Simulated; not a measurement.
ScAl₃:
```cif
data_Al3Sc
_chemical_formula_sum 'Sc1 Al3'
_space_group_name_H-M_alt 'Pm-3m'
_space_group_IT_number 221
_space_group_name_Hall '-P 4 2 3'
_cell_length_a 4.10519
_cell_length_b 4.10519
_cell_length_c 4.10519
_cell_angle_alpha 90.000
_cell_angle_beta 90.000
_cell_angle_gamma 90.000
loop_
_atom_site_label
_atom_site_type_symbol
_atom_site_symmetry_multiplicity
_atom_site_Wyckoff_symbol
_atom_site_fract_x
_atom_site_fract_y
_atom_site_fract_z
_atom_site_occupancy
Sc1 Sc 1 a 0.00000 0.00000 0.00000 1
Al1 Al 3 c 0.00000 0.50000 0.50000 1
```

Relaxed with the unnamed program at the PBE level (PAW). Indices refer to the conventional cell of Pm-3m, a = b = c = 4.1052 Å, α = β = γ = 90.00°.

Problem. Simulate the powder diffraction pattern (neutron, λ = 1.5401 Å; lines above 1 %) up to 2θ = 90°.

Solution. Simulated powder pattern, neutron, λ = 1.5401 Å (kinematic, ideal powder, no thermal factors, coherent scattering alone; the 30 strongest lines at most, above 1 %, up to 2θ = 90°):

```csv
2θ (°),d (Å),I/Imax (%),hkl
21.62,4.105,33,(100)
30.77,2.903,34,(110)
37.92,2.370,100,(111)
44.07,2.053,57,(200)
49.60,1.836,29,(210)
54.71,1.676,24,(211)
64.09,1.451,63,(220)
68.49,1.368,22,(221)+(300)
72.77,1.298,16,(310)
76.94,1.238,99,(311)
81.05,1.185,31,(222)
85.11,1.139,14,(320)
89.15,1.097,26,(321)
```

The cell was relaxed with PBE under the symmetry of its start; of distortions, only those at the zone centre were tested. The run is not spin-polarised.

Potentials: the later of the program's two PAW sets.
